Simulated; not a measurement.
## SrZrAg2: settings compared

Input:

```yaml
crystal:
  lattice:
    - [2.269867, 3.93152, 0.0]
    - [-2.269867, 3.93152, 0.0]
    - [0.0, -2.621014, 5.642334]
  atoms:
    - { symbol: Zr, position: [0.5, 0.5, 0.5] }
    - { symbol: Sr, position: [0.0, 0.0, 0.0] }
    - { symbol: Ag, position: [0.1888, 0.1888, 0.5664] }
    - { symbol: Ag, position: [0.8112, 0.8112, 0.4336] }
  symmetry: { tolerance: 0.0003 }
kpoints:
  mp_grid: { grid: [5, 5, 5], shift: [0, 0, 0] }
magnetization:
  spin_polarized: false
scf:
  occupations: { method: fermi_dirac, width: 0.0197 }
hamiltonian:
  pseudopotentials: { kind: paw }
  xc: pbesol
basis:
  ecutwfc: 420
output:
  forces: true
  stress: true
  eigenvalues: true
```

Run with:

```bash
dft run input.yaml --threads 1 --pin off --max-ram 2560MiB --backend cpu --events-out ev --progress --plain --runs-dir out
```

Origin of the cell: a known structure type with other elements, at an estimated volume, so it need not be a known compound.

Output of this run (shortened):

```
Warning: crystal.lattice misses the space group found at crystal.symmetry.tolerance 3.0e-4 in a digit that the deck types, which is why this is a warning: making the lattice exact moves one o […]
Pseudopotentials: kind: paw
Pseudopotential: Zr, paw, valence charge 12, recommended cutoff 420 eV (normal), Zr.paw
Pseudopotential: Sr, paw, valence charge 10, recommended cutoff 420 eV (normal), Sr.paw
Pseudopotential: Ag, paw, valence charge 19, recommended cutoff 420 eV (normal), Ag.paw
Functional definition: PBEsol
  exchange = pbesol_x
  correlation = pbesol_c
Crystal: 4 atoms, lattice volume = 100.705 Å³
Basis set: ecut = 420 eV, 1951 PW (Γ), exchange–correlation on 64×64×90 points (8 copies of the dense FFT grid, shifted against one another)
Bands: 36, of which v1, the nominal top of the filled ones, is band 30 counted from 1 (29 counted from 0)
Symmetry: 12 space group operations
Space group: R-3m (ITA 166), of the structure as read, at distance tolerance 1.4e-3 Å
k-points: 19 of 125
[… 9 lines left out …]
Initial density: superposition of atomic densities (neutral atoms: chi_scale 0, normalization atom), corrected by the library's trained network
Functional: x = pbesol(κ = 0.804, μ = 0.123457), c = pbesol(β = 0.046)
SCF iter   1: F=—  HF=-22664.704400 eV  Δρ=8.99e-3  dr2=1.13e-1
SCF iter   2: F=—  HF=-22664.683291 eV  Δρ=3.02e-3  dr2=2.39e-2  defer=25
SCF iter   3: F=—  HF=-22664.679352 eV  Δρ=1.46e-3  dr2=7.34e-3  defer=25
SCF iter   4: F=—  HF=-22664.677777 eV  Δρ=5.19e-4  dr2=8.27e-4  defer=25
SCF iter   5: F=—  HF=-22664.677555 eV  Δρ=1.51e-4  dr2=4.28e-5  defer=6
SCF iter   6: F=—  HF=-22664.677550 eV  Δρ=3.30e-5  dr2=9.69e-7  defer=6
SCF iter   7: F=-22664.677550 eV  HF=-22664.677550 eV  Δρ=7.48e-6  dr2=8.33e-8
SCF 1 converged in 7 iterations: F = -22664.677550 eV  dr2 = 8.33e-8
SCF converged after 7 iterations
Free energy (F): -22664.677550 eV
Harris-Foulkes:  -22664.677550 eV  (|F-HF|=4.55e-9)
Internal energy: -22664.674649 eV  (E = F + TS)
E sigma→0 (E₀):  -22664.676099 eV
Entropy (-TS):   -0.002901 eV (-0.725 meV/atom)
Fermi energy:    11.778207 eV
--- Per-component energies (eV) ---
  E_band       = -899.982332
  E_kinetic    = 1639.228281
  E_local      = -9121.334520  (includes V_loc(G=0)·N_el)
  E_nonlocal   = 444.513785
  E_hartree    = 3951.309152
  E_xc         = -703.127371
  E_vxc        = -825.467177  (∫ρ·V_xc dr)
  E_paw        = -13209.458999  (= ΣΔE_a)
  E_vpaw       = -939.532157  (= ΣTr[D̂ρ^β])
  E_aug_tail   = 0.000590  (compensation charges beyond the density's cutoff)
  E_ewald      = -5666.751112
  E_core_change = 0.945546  (= ΣΔE_core)
  E_smearing   = -0.002901  (= −TS)
  Σ components = -22664.677550   (vs F -22664.677550, Δ=0.00e0)
--- Forces (eV/Å), atoms counted from 1 ---
  atom   1  Zr     0.000000    -0.000000     0.000000
  atom   2  Sr     0.000000     0.000000     0.000000
  atom   3  Ag     0.000000    -0.000000     0.801175
  atom   4  Ag    -0.000000     0.000000    -0.801175
  max |Σ_I F_I| component: 1.11e-16 eV/Å
--- Stress (GPa, compression-positive) ---
       13.548360       0.000000      -0.000000
        0.000000      13.548360       0.000001
       -0.000000       0.000001       1.310754
  P = ⅓ Tr σ = 9.4692 GPa (94.692 kbar)
```

The same input was run again with these changes:

1. `kpoints.mp_grid.shift` [0, 0, 0] → [0.5, 0.5, 0.5]; `hamiltonian.hubbard` default → { sites: [{ species: Zr, l: d, u_eff: 4.0 }], double_counting: amf }
2. `scf.convergence.dr2_threshold` default → 1.0e-05; `hamiltonian.xc` pbesol → lda
3. `scf.occupations.method` fermi_dirac → cold; `scf.occupations.width` 0.0197 → 0.001; `hamiltonian.pseudopotentials` { kind: paw } → { kind: paw, source: jth }; `scf.mixing.preconditioner` default → kerker
4. `scf.n_extra_bands` default → 16; `scf.occupations.method` fermi_dirac → methfessel_paxton; `scf.occupations.width` 0.0197 → 0.1

| run | end | SCF iterations | P (GPa) | max force component (eV/Å) | moment (μB) | ΔE(σ→0) (meV/atom) |
| --- | --- | --- | --- | --- | --- | --- |
| base | converged | 7 | 9.47 | 0.801 | – | 0 |
| 1 | converged | 12 | 9.85 | 0.881 | – | – |
| 2 | converged | 6 | 6.77 | 0.656 | – | – |
| 3 | input refused | 0 | – | – | – | – |
| 4 | converged | 7 | 9.47 | 0.802 | – | -0.04 |

Energies are compared only where functional, datasets, charge and starting cell are the same.

Not properties of the system: run 2 (too coarse or loose: `scf.convergence.dr2_threshold` = 1.0e-05).

Caveats of the base run: no moments, though an odd count or open d shells may carry them; the k mesh is coarse if the cell is a metal.

Run 1: the k mesh keeps only part of the crystal's symmetry.
Run 2: the SCF threshold is loose for forces.

Time of the base run: 6 s of wall time on 1 CPU thread(s) of a shared host, from the program's own first density.
